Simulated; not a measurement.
The relaxed structure here is a generated cell of GaSb: the first start was made by placing the elements on the sites of a structure type, and the end was not matched to a known phase here, so it may be hypothetical. Known forms of GaSb include space group No. 216.

The end point of a relaxation of GaSb. Space group P4₂/mmc (No. 131). Method: r2SCAN (plane waves to 500 eV, PAW, scalar-relativistic).

Space group P4₂/mmc (No. 131); a = b = 4.001 Å, c = 7.452 Å, α = β = γ = 90.00°

```
atom  site  symmetry       x       y       z
----  ----  --------  ------  ------  ------
Ga      2c      mmm.  0.0000  0.5000  0.0000
Sb      2e      -4m2  0.0000  0.0000  0.2500
```

```json
{
  "volume_per_atom": "29.83 Å³",
  "band_gap": "zero (metallic)",
  "Density of states at the Fermi level": "about 0.51 states/eV/atom (0.05 eV Fermi–Dirac broadening, 12×12×7 k-mesh)",
  "shortest_distances": "Ga–Sb 2.73 Å",
  "k-mesh": "12×12×7"
}
```

Band energies at high-symmetry points (eV from the Fermi level; labels of this space group; no spin-orbit coupling), from −5 eV up to 3.2 eV:

```tsv
point	energies
Γ	-1.65 -1.65 -1.22 -1.20 0.73 0.73 1.78 2.69 2.69
X	-3.80 -2.04 -0.94 0.19 0.97 1.27
M	-4.60 -3.22 -3.22 -0.81 0.23 0.23 0.84 1.64
Z	-1.23 -1.23 -0.40 -0.40 1.42 1.42
R	-4.54 -4.09 -3.27 -0.76 0.32 0.74 0.79 2.46
A	-3.55 -3.55 -2.06 -2.06 -0.21 -0.21 1.64 1.64
```

No spin polarisation in the result.

The run could not lose the symmetry of its start, so the end can be a saddle point.

All atoms sit on sites fixed by symmetry, so only the cell could relax.
